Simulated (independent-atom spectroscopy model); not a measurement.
## X-ray reflectivity of SnO₂ / NiO / Ir / GaAs

Model calculation of the specular X-ray reflectivity by Parratt recursion with Névot-Croce roughness and Henke factors; no beam divergence or background; θ is the grazing angle of incidence, not 2θ. Photon energy 17479.3 eV; layers from the top.

```csv
layer,density (g/cm³),thickness (nm),roughness of its top (nm)
SnO₂,6.46,17.4,0.9
NiO,6.4,10.9,0.4
Ir,19.54,10.3,0.99
GaAs,5.32,substrate,0.78
```

| θ (°) | log₁₀ R |
| --- | --- |
| 0.06 | -0.01 |
| 0.07 | -0.01 |
| 0.08 | -0.01 |
| 0.09 | -0.01 |
| 0.1 | -0.02 |
| 0.11 | -0.02 |
| 0.12 | -0.02 |
| 0.13 | -0.03 |
| 0.14 | -0.04 |
| 0.15 | -0.05 |
| 0.16 | -0.11 |
| 0.17 | -0.55 |
| 0.18 | -0.32 |
| 0.19 | -0.21 |
| 0.2 | -0.39 |
| 0.21 | -0.53 |
| 0.22 | -0.31 |
| 0.23 | -0.30 |
| 0.24 | -0.42 |
| 0.25 | -0.58 |
| 0.26 | -0.54 |
| 0.27 | -0.55 |
| 0.28 | -0.72 |
| 0.29 | -1.13 |
| 0.3 | -1.64 |
| 0.31 | -1.77 |
| 0.32 | -2.00 |
| 0.33 | -2.24 |
| 0.34 | -1.99 |
| 0.35 | -1.93 |
| 0.36 | -2.12 |
| 0.37 | -2.17 |
| 0.38 | -1.89 |
| 0.39 | -1.75 |
| 0.4 | -1.82 |
| 0.41 | -2.09 |
| 0.42 | -2.52 |
| 0.43 | -2.68 |
| 0.44 | -2.62 |
| 0.45 | -2.80 |
| 0.46 | -3.40 |
| 0.47 | -4.01 |
| 0.48 | -3.30 |
| 0.49 | -3.22 |
| 0.5 | -3.56 |
| 0.51 | -3.70 |
| 0.52 | -3.16 |
| 0.53 | -2.92 |
| 0.54 | -2.92 |
| 0.55 | -3.11 |
| 0.56 | -3.35 |
| 0.57 | -3.33 |
| 0.58 | -3.21 |
| 0.59 | -3.26 |
| 0.6 | -3.52 |
| 0.61 | -4.12 |
| 0.62 | -4.97 |
| 0.63 | -4.36 |
| 0.64 | -4.26 |
| 0.65 | -4.64 |

The reflectivity stays below one half from 0.24° on. Away from its ends the grid shows 10 minima deeper than 0.02 in log₁₀ R, and log₁₀ R is -4.6 at 0.65°.
